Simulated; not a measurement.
Co (fcc (Cu type)), relaxed and computed with several functionals (plane waves, PAW).

```csv
functional,a (Å),B₀ by P(V) fit (GPa),K_Hill (GPa),G_Hill (GPa),Θ_D (K),spin order and moments (μB)
r²SCAN+D4,3.502,219,213,107,515,ferromagnetic; net 1.83 per atom; largest site about 1.9
PBEsol,3.468,245,241,116,536,ferromagnetic; net 1.62 per atom; largest site about 1.7
LDA,…,…,…,…,…,…
```

**Question.** Some entries are withheld; supply them.

**Answer.** 
- LDA, a (Å): 3.427
- LDA, B₀ by P(V) fit (GPa): 256
- LDA, K_Hill (GPa): 258
- LDA, G_Hill (GPa): 126
- LDA, Θ_D (K): 553
- LDA, spin order and moments (μB): ferromagnetic; net 1.56 per atom; largest site about 1.6

Spin orders computed, not proven ground states: Co, fcc (Cu type) with r²SCAN+D4 ferromagnetic; Co, fcc (Cu type) with PBEsol ferromagnetic; Co, fcc (Cu type) with LDA ferromagnetic. Not the usual ambient phase: Co, fcc (Cu type). All cells were relaxed under the symmetry of their starts (and spin orders); stability against distortions was not tested throughout.

Potentials: the later of the program's two PAW sets.

The program is a plane-wave DFT code.
